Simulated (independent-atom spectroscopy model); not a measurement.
# X-ray reflectivity of TiO₂ / GaN

Calculated: specular X-ray reflectivity by Parratt recursion with Névot-Croce roughness and Henke factors; no beam divergence or background; θ is the grazing angle of incidence, not 2θ. Photon energy 6930.3 eV; layers from the top.

| layer | density (g/cm³) | thickness (nm) | roughness of its top (nm) |
| --- | --- | --- | --- |
| TiO₂ | 3.68 | 21.6 | 0.82 |
| GaN | 6.15 | substrate | 0.67 |

```
θ (°)  log₁₀ R
  0.1    -0.02
 0.15    -0.03
  0.2    -0.05
 0.25    -0.07
  0.3    -0.14
 0.35    -1.00
  0.4    -0.53
 0.45    -1.79
  0.5    -2.05
 0.55    -1.69
  0.6    -1.99
 0.65    -3.00
  0.7    -2.87
 0.75    -2.48
  0.8    -2.63
 0.85    -3.30
  0.9    -3.92
 0.95    -3.19
    1    -3.14
 1.05    -3.52
  1.1    -4.66
 1.15    -4.04
  1.2    -3.68
 1.25    -3.81
  1.3    -4.44
 1.35    -5.37
  1.4    -4.37
 1.45    -4.23
  1.5    -4.52
 1.55    -5.53
  1.6    -5.38
 1.65    -4.80
  1.7    -4.82
 1.75    -5.28
  1.8    -7.51
 1.85    -5.62
  1.9    -5.30
 1.95    -5.45
    2    -6.12
 2.05    -7.16
  2.1    -5.99
 2.15    -5.85
  2.2    -6.13
 2.25    -7.06
  2.3    -7.05
 2.35    -6.45
  2.4    -6.45
 2.45    -6.86
  2.5    -7.90
 2.55    -7.30
```

The reflectivity stays below one half from 0.35° on. Away from its ends the grid shows 11 minima deeper than 0.02 in log₁₀ R, and log₁₀ R is -7.3 at 2.55°.
